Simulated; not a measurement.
Varying the input for BaMg3

The reference input for the program (plane-wave DFT with PAW):

```yaml
crystal:
  lattice:
    - [3.675674, 0.0, 0.0]
    - [0.0, 5.260309, 0.0]
    - [0.0, 0.0, 6.795431]
  atoms:
    - { symbol: Ba, position: [0.0, 0.0, 0.159343] }
    - { symbol: Mg, position: [0.5, 0.0, 0.659005] }
    - { symbol: Mg, position: [0.5, 0.5, 0.405452] }
    - { symbol: Mg, position: [0.0, 0.5, 0.7762] }
basis:
  ecutwfc: 420
kpoints:
  mp_grid: { grid: [4, 4, 2] }
hamiltonian:
  xc: pbe
scf:
  occupations: { method: gaussian, width: 0.1 }
output:
  forces: true
  stress: true
  eigenvalues: true
```

Command:

```bash
dft run input.yaml --threads 1 --pin off --max-ram 1331MiB --backend cpu --events-out ev --progress --plain --runs-dir out
```

The run converges in 8 SCF iterations on 18 irreducible k-points: pressure -0.04 GPa, largest force 0.217 eV/Å, no gap.

Settings here are deliberately varied, not converged. Each trial's input is given as a difference from the reference's; energies are extrapolated to zero smearing where there is one, and pressure is positive in compression. Charged cells sit in a uniform background, and their pressures hang on that convention.

Trial 1:

```diff
 crystal:
+  symmetry: { tolerance: 0.01 }
+total_charge: -0.1
 basis:
-  ecutwfc: 420
+  ecutwfc: 220
 kpoints:
-  mp_grid: { grid: [4, 4, 2] }
+  mp_grid: { grid: [2, 1, 1] }
 hamiltonian:
-  xc: pbe
+  xc: revpbe
+  dispersion: d3bj
 scf:
+  lower_state_search: standard
+  n_extra_bands: 2
```

The run converges in 8 SCF iterations on 2 irreducible k-points: pressure -1.42 GPa (with the neutralising background of the charged cell) (unreliable at so low a cutoff), largest force 0.605 eV/Å (unreliable too), no gap. It warns that the cutoff lies under the recommended one, 420 eV for these potentials. Forces of revPBE on these PAW sets can be off by 10 %.

Trial 2:

```diff
 basis:
-  ecutwfc: 420
+  ecutwfc: "30 Ry"
 scf:
+  max_iter: 20
```

The run converges in 8 SCF iterations on 18 irreducible k-points: energy 0.02 meV per atom above the reference, pressure -0.04 GPa, largest force 0.216 eV/Å, no gap. It warns that the cutoff lies under the recommended one, 420 eV for these potentials.

Trial 3:

```diff
 basis:
-  ecutwfc: 420
+  ecutwfc: "23 Ry"
 scf:
+  max_iter: 80
+  convergence: { dr2_threshold: "1e-10 eV" }
```

The run converges in 10 SCF iterations on 18 irreducible k-points: energy 8.63 meV per atom above the reference, pressure -0.04 GPa, largest force 0.216 eV/Å, no gap. It warns that the cutoff lies under the recommended one, 420 eV for these potentials.

Trial 4:

```diff
 basis:
+  ecutrho_ratio: 2
 scf:
+  max_iter: 86
```

The run converges in 8 SCF iterations on 18 irreducible k-points: energy 0.05 meV per atom below the reference, pressure -0.03 GPa, largest force 0.217 eV/Å, no gap. It warns that the density cutoff lies under the recommended one.

Trial 5 (left-handed cell):

```diff
 crystal:
   lattice:
-    - [3.675674, 0.0, 0.0]
-    - [0.0, 5.260309, 0.0]
-    - [0.0, 0.0, 6.795431]
+    - [0.0, 5.260309, 0.0]
+    - [3.675674, 0.0, 0.0]
+    - [0.0, 0.0, 6.795431]
   atoms:
-    - { symbol: Mg, position: [0.5, 0.0, 0.659005] }
+    - { symbol: Mg, position: [0.0, 0.5, 0.659005] }
-    - { symbol: Mg, position: [0.0, 0.5, 0.7762] }
+    - { symbol: Mg, position: [0.5, 0.0, 0.7762] }
 basis:
-  ecutwfc: 420
+  ecutwfc: "16 Ry"
 scf:
+  max_iter: 52
```

The run converges in 7 SCF iterations on 18 irreducible k-points: energy 702 meV per atom above the reference, pressure -0.06 GPa (unreliable at so low a cutoff), largest force 0.210 eV/Å (unreliable too), no gap. It warns that the cutoff lies under the recommended one, 420 eV for these potentials.

Trial 6:

```diff
 crystal:
   atoms:
-    - { symbol: Ba, position: [0.0, 0.0, 0.159343] }
-    - { symbol: Mg, position: [0.5, 0.0, 0.659005] }
-    - { symbol: Mg, position: [0.5, 0.5, 0.405452] }
-    - { symbol: Mg, position: [0.0, 0.5, 0.7762] }
+    - { symbol: Ba, position: [0.684, 0.003, 0.513343] }
+    - { symbol: Mg, position: [1.184, 0.003, 1.013005] }
+    - { symbol: Mg, position: [1.184, 0.503, 0.759452] }
+    - { symbol: Mg, position: [0.684, 0.503, 1.1302] }
 kpoints:
-  mp_grid: { grid: [4, 4, 2] }
+  mp_grid: { grid: [2.5, 2, 2] }
 scf:
+  max_iter: 100
+accuracy: medium
```

The program refuses the input:

```text
Error: YAML parse error: error: line 14 column 21: invalid u32
```

Next try, with these keys changed back:

```diff
 kpoints:
-  mp_grid: { grid: [2.5, 2, 2] }
+  mp_grid: { grid: [4, 4, 2] }
```

The run converges in 8 SCF iterations on 18 irreducible k-points: the reference's energy to 0.01 meV per atom, pressure -0.04 GPa, largest force 0.217 eV/Å, no gap.

Trial 7:

```diff
 scf:
-  occupations: { method: gaussian, width: 0.1 }
+  occupations: { method: tetrahedron, width: 0.05 }
+  max_iter: 78
```

The run converges in 7 SCF iterations on 18 irreducible k-points: energy 1.12 meV per atom below the reference, pressure -0.05 GPa, largest force 0.254 eV/Å, no gap. It warns that the printed bands weren't solved further after the SCF; that the smearing width isn't read; that forces and stress under tetrahedra may miss the energy's slope.

Trial 8 (origin moved):

```diff
 crystal:
   atoms:
-    - { symbol: Ba, position: [0.0, 0.0, 0.159343] }
-    - { symbol: Mg, position: [0.5, 0.0, 0.659005] }
-    - { symbol: Mg, position: [0.5, 0.5, 0.405452] }
-    - { symbol: Mg, position: [0.0, 0.5, 0.7762] }
+    - { symbol: Ba, position: [0.739, 0.902, 0.526343] }
+    - { symbol: Mg, position: [1.239, 0.902, 1.026005] }
+    - { symbol: Mg, position: [1.239, 1.402, 0.772452] }
+    - { symbol: Mg, position: [0.739, 1.402, 1.1432] }
 basis:
-  ecutwfc: 420
+  ecutwfc: "13 Ha"
+  ecutrho_ratio: 4
 kpoints:
-  mp_grid: { grid: [4, 4, 2] }
+  mp_grid: { grid: [2, 2, 1] }
 scf:
-  occupations: { method: gaussian, width: 0.1 }
+  occupations: { method: fermi_dirac, width: "300 K" }
+  n_extra_bands: 2
+  algorithm: direct_min
+  max_iter: 71
 output:
+  populations: true
```

The run converges in 7 SCF iterations on 4 irreducible k-points: energy 71.7 meV per atom above the reference, pressure -0.24 GPa, largest force 0.594 eV/Å, no gap. It warns that the cutoff lies under the recommended one, 420 eV for these potentials.

Wall time of the runs with 4 atoms in the input, where recorded: revPBE+D3(BJ) single point, 2.3 s; PBE single point (8 runs), 4.3 to 12 s each. They ran on one thread (processor not recorded). Each time covers all that its run computed. The program was a development build.
